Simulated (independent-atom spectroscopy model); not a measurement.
# X-ray reflectivity of BaTiO₃ / SrTiO₃

Model calculation of the specular X-ray reflectivity by Parratt recursion with Névot-Croce roughness and Henke factors; no beam divergence or background; θ is the grazing angle of incidence, not 2θ. Photon energy 17479.3 eV; layers from the top.

```tsv
layer	density (g/cm³)	thickness (nm)	roughness of its top (nm)
BaTiO₃	5.16	9.54	0.47
SrTiO₃	5.12	substrate	0.74
```

(θ (°), log₁₀ R): (0.100, -0.03), (0.150, -0.53), (0.200, -1.58), (0.250, -2.06), (0.300, -2.45), (0.350, -2.82), (0.400, -3.10), (0.450, -3.32), (0.500, -3.56), (0.550, -3.81), (0.600, -4.01), (0.650, -4.19), (0.700, -4.39), (0.750, -4.59), (0.800, -4.78), (0.850, -4.95), (0.900, -5.13), (0.950, -5.32), (1.000, -5.50), (1.050, -5.67), (1.100, -5.85), (1.150, -6.03), (1.200, -6.22), (1.250, -6.40), (1.300, -6.58), (1.350, -6.77), (1.400, -6.96), (1.450, -7.15), (1.500, -7.35), (1.550, -7.55), (1.600, -7.75), (1.650, -7.95), (1.700, -8.15), (1.750, -8.36), (1.800, -8.57), (1.850, -8.79)

The reflectivity stays below one half from 0.15° on. Away from its ends the grid shows no minima deeper than 0.02 in log₁₀ R, and log₁₀ R is -8.8 at 1.85°.
